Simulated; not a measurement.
CrCuO2:
```
CELL_PARAMETERS angstrom
      4.92672     0.00000     0.00000
      0.00000     2.95698     0.00000
     -1.55358     0.00000     5.74489
ATOMIC_POSITIONS crystal
  Cu 0.00000 0.00000 0.00000
  Cr 0.50000 0.00000 0.50000
  O  0.10317 0.00000 0.31935
  O  0.89683 0.00000 0.68065
  Cu 0.50000 0.50000 0.00000
  Cr 0.00000 0.50000 0.50000
  O  0.60317 0.50000 0.31935
  O  0.39683 0.50000 0.68065
```
Starting moments (μB, in the order of the atoms Cu Cr O O Cu Cr O O): 0.0 2.7 0.0 0.0 0.0 -2.7 0.0 0.0.

Relaxed with PBEsol.

Question: Which orbitals make up the states near the band edges in PBEsol in a plane-wave PAW code?

Answer: Top 1 eV of the valence band: Cr 3d 58 %, Cu 3d 20 %, O 2p 15 %. Bottom 1 eV of the conduction band: Cr 3d 67 %, O 2p 9 %, Cu 4s 8 %, O 2s 5 %, outside the projected shells 6 %. Projections are on Löwdin-orthogonalised atomic valence shells; empty p or d shells of many metals are not among them.

Question: Tabulate the density of states.

Answer: States/eV per cell of 8 atoms, in 0.25 eV bins, energy from the valence-band maximum.

| E (eV) | total | O 2p | Cu 3d | Cr 3d |
|---|---|---|---|---|
| -7.87 | 0.79 | 0.52 | 0.05 | 0.12 |
| -7.62 | 2.17 | 1.44 | 0.16 | 0.37 |
| -7.37 | 5.65 | 3.81 | 0.40 | 0.95 |
| -7.12 | 5.33 | 3.66 | 0.39 | 0.82 |
| -6.87 | 3.73 | 2.74 | 0.38 | 0.39 |
| -6.62 | 7.90 | 5.81 | 0.54 | 1.12 |
| -6.37 | 5.14 | 3.78 | 0.28 | 0.75 |
| -6.12 | 5.32 | 3.80 | 0.36 | 0.82 |
| -5.87 | 5.50 | 3.88 | 0.46 | 0.89 |
| -5.62 | 5.16 | 3.56 | 0.35 | 1.04 |
| -5.37 | 7.50 | 5.29 | 0.46 | 1.58 |
| -5.12 | 7.54 | 5.44 | 0.47 | 1.42 |
| -4.87 | 5.88 | 4.38 | 0.54 | 0.71 |
| -4.62 | 8.18 | 6.31 | 1.03 | 0.49 |
| -4.37 | 6.71 | 5.14 | 0.91 | 0.37 |
| -4.12 | 5.89 | 4.27 | 1.00 | 0.33 |
| -3.87 | 4.16 | 3.17 | 0.60 | 0.25 |
| -3.62 | 2.03 | 1.36 | 0.41 | 0.14 |
| -3.37 | 1.69 | 0.90 | 0.49 | 0.10 |
| -3.12 | 2.13 | 0.81 | 0.85 | 0.10 |
| -2.87 | 5.68 | 0.42 | 4.54 | 0.12 |
| -2.62 | 4.00 | 0.16 | 3.51 | 0.06 |
| -2.37 | 3.97 | 0.08 | 3.75 | 0.05 |
| -2.12 | 10.08 | 0.26 | 9.06 | 0.48 |
| -1.87 | 15.00 | 0.89 | 12.86 | 0.93 |
| -1.62 | 22.90 | 1.86 | 19.47 | 1.30 |
| -1.37 | 7.52 | 0.70 | 5.82 | 0.80 |
| -1.12 | 3.73 | 0.39 | 2.07 | 1.04 |
| -0.87 | 4.74 | 0.55 | 2.20 | 1.64 |
| -0.62 | 7.23 | 0.93 | 1.02 | 4.75 |
| -0.37 | 10.26 | 1.59 | 1.38 | 6.68 |
| -0.12 | 5.87 | 1.22 | 0.92 | 3.32 |
| 0.13 | 0.00 | 0.00 | 0.00 | 0.00 |
| 0.38 | 0.00 | 0.00 | 0.00 | 0.00 |
| 0.63 | 0.00 | 0.00 | 0.00 | 0.00 |
| 0.88 | 0.00 | 0.00 | 0.00 | 0.00 |
| 1.13 | 0.04 | 0.00 | 0.00 | 0.02 |
| 1.38 | 0.98 | 0.07 | 0.07 | 0.58 |
| 1.63 | 4.95 | 0.42 | 0.34 | 2.99 |
| 1.88 | 7.85 | 0.69 | 0.33 | 5.31 |
| 2.13 | 6.73 | 0.65 | 0.17 | 5.09 |
| 2.38 | 7.81 | 1.03 | 0.14 | 5.74 |
| 2.63 | 9.03 | 1.56 | 0.14 | 6.43 |
| 2.88 | 4.21 | 0.94 | 0.17 | 2.30 |
| 3.13 | 6.74 | 1.41 | 0.33 | 3.08 |
| 3.38 | 4.07 | 0.92 | 0.24 | 1.62 |
| 3.63 | 2.68 | 0.53 | 0.10 | 1.14 |
| 3.88 | 3.52 | 0.72 | 0.05 | 2.09 |
| 4.13 | 7.77 | 1.84 | 0.15 | 4.42 |
| 4.38 | 4.40 | 1.04 | 0.15 | 1.92 |
| 4.63 | 0.98 | 0.18 | 0.03 | 0.32 |
| 4.88 | 0.23 | 0.02 | 0.00 | 0.04 |
| 5.13 | 0.01 | 0.00 | 0.00 | 0.00 |
| 5.38 | 0.00 | 0.00 | 0.00 | 0.00 |
| 5.63 | 0.03 | 0.00 | 0.00 | 0.00 |
| 5.88 | 0.23 | 0.01 | 0.00 | 0.01 |

Space group C2/m. The cell lies within 0.15 Å of space group R-3m, so the lower symmetry may be a remainder of the relaxation or due to the spin order. Symmetry was held in the PBEsol relaxation, as lowered by the spin order. Spin order of the final state: antiferromagnetic, chosen from 4 collinear starts compared on coarse meshes (ties went to the first, and starts can fall back to one state), not a proven ground state. No Hubbard U is applied.

Potentials: the later of the program's two PAW sets.
